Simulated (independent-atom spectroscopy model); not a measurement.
## Simulated characterisation of W₃O₈

Density 8.924 g/cm³ (from a cell in the Crystallography Open Database); formula mass 680 g/mol; mass fractions W 81.2 %, O 18.8 %.

**Electron mean free paths.** Calculated: TPP-2M for λ, Dirac partial waves of free atoms for elastic scattering, and the effective attenuation length L = λ(1 − 0.738 ω), ω being the single-scattering albedo. The TPP-2M gap parameter is set to 0, which shortens the paths if the solid is an insulator. Both formulas are extrapolated above 2 keV.

TPP-2M valence count per formula unit: 66; free-electron plasmon energy 26.8 eV.

```tsv
energy (eV)	inelastic λ (nm)	elastic (nm)	transport (nm)	albedo	attenuation length (nm)
300	0.710	0.469	2.05	0.258	0.575
1000	1.61	0.969	4.99	0.244	1.32
1060	1.68	1.00	5.31	0.240	1.38
1200	1.84	1.08	6.06	0.233	1.53
1400	2.07	1.18	7.12	0.226	1.73
3000	3.78	1.89	17.7	0.176	3.29
4630	5.38	2.48	31.7	0.145	4.80
5000	5.73	2.60	35.1	0.140	5.14
```

**Core-loss edges.** Simulated for a thin specimen: atoms × partial cross section (first Born approximation, Dirac-Hartree-Slater continuum), single scattering, no white lines or giant resonances. Listed are K, p, d and f edges from 35 to 3200 eV; where a pair is split by more than 0.35 of the window only the lower edge is given, and overlap of windows is ignored.

Conditions: 200 keV beam, collection semi-angle 50 mrad, window 50 eV.

```tsv
edge (eV)	assignment	relative intensity	cross section (b)
37	W O2,3	100.0	141000
244	W N4,5	2.7	3780
424	W N3	0.63	896
532	O K	2.2	1170
1809	W M5	0.13	180
2281	W M3	0.040	56.2
```

**Photoelectron survey.** Peak areas are calculated for a homogeneous solid (computed cross sections, dipole angular factors, TPP-2M paths, tabulated binding energies of the elements, no chemical shifts). The TPP-2M gap parameter is set to 0, which shortens the paths if the solid is an insulator. Listed are full shells bound by more than 14 eV, with kinetic energy above 150 eV and area above 1 % of the strongest (a doublet is listed only if both partners pass the cuts on binding and kinetic energy, and then whole if its stronger partner passes 1 %); Auger lines and the 2s levels of N, O and F are left out, and shallow levels are bands in real solids.

Conditions: photon energy 1486.7 eV, 54.7° between source and analyser.

| binding energy (eV) | assignment | relative intensity |
| --- | --- | --- |
| 31.4 | W 4f7/2 | 63.3 |
| 33.6 | W 4f5/2 | 49.8 |
| 36.8 | W 5p3/2 | 9.4 |
| 45.3 | W 5p1/2 | 4.2 |
| 75.6 | W 5s | 4.4 |
| 243.5 | W 4d5/2 | 100.0 |
| 255.9 | W 4d3/2 | 68.6 |
| 423.6 | W 4p3/2 | 48.1 |
| 490.4 | W 4p1/2 | 18.5 |
| 532.0 | O 1s | 66.1 |
| 594.1 | W 4s | 15.0 |

**X-ray fluorescence.** Simulated primary fluorescence of a thick homogeneous sample (Sherman equation, xraylib cascade cross sections); no secondary enhancement or detector response. Only a fixed set of main lines is modelled (Kα, Kβ; from Sc Lℓ, Lη, Lα, Lβ1-4,6,15, Lγ1-3; from Gd Mα and Mβ, which are rough), and Siegbahn partners within 80 eV are merged at their weighted mean. Lines under 1 keV or 0.3 % are left out.

Conditions: 17.479 keV photons, incidence 30°, take-off 60° from the surface.

```
energy (keV)  assignment  relative intensity  depth (μm)
       1.773     W Mα1,2                 3.4        0.77
       1.834        W Mβ                0.83        0.55
       7.387        W Lℓ                 4.0         3.2
       8.391     W Lα1,2               100.0         3.8
       8.724        W Lη                 1.9         4.0
       9.525       W Lβ4                 9.7         4.4
       9.612       W Lβ6                 1.3         4.4
       9.672       W Lβ1                78.9         4.4
       9.819       W Lβ3                12.6         4.5
       9.960    W Lβ2,15                21.4         4.6
      11.285       W Lγ1                11.5         3.5
      11.646     W Lγ2,3                 3.9         3.1
```

The depth is the 1/e sampling depth of each line in this geometry.
